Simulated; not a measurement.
NbP: a form to analyse

Space group Pm-3m (No. 221); a = b = c = 3.0786 Å, α = β = γ = 90.00°

| atom | site | symmetry | x | y | z |
|---|---|---|---|---|---|
| Nb | 1a | m-3m | 0.0000 | 0.0000 | 0.0000 |
| P | 1b | m-3m | 0.5000 | 0.5000 | 0.5000 |

**Question.** List the strongest reflections for Cu Kα radiation (λ = 1.54184 Å).

**Answer.** Simulated powder pattern, Cu Kα, λ = 1.54184 Å (kinematic, ideal powder, no thermal factors, no anomalous dispersion; the 30 strongest lines at most, above 1 %, up to 2θ = 90°):

| 2θ (°) | I/Imax (%) | hkl |
|---|---|---|
| 29.00 | 35 | (100) |
| 41.48 | 100 | (110) |
| 51.41 | 9.7 | (111) |
| 60.11 | 16 | (200) |
| 68.10 | 12 | (210) |
| 75.67 | 33 | (211) |

Cell and atoms are relaxed ones (PBEsol, not spin-polarised, no dispersion term). The cell is a decorated prototype, which may or may not be a known phase. By spglib and pymatgen, symprec 0.01 Å.
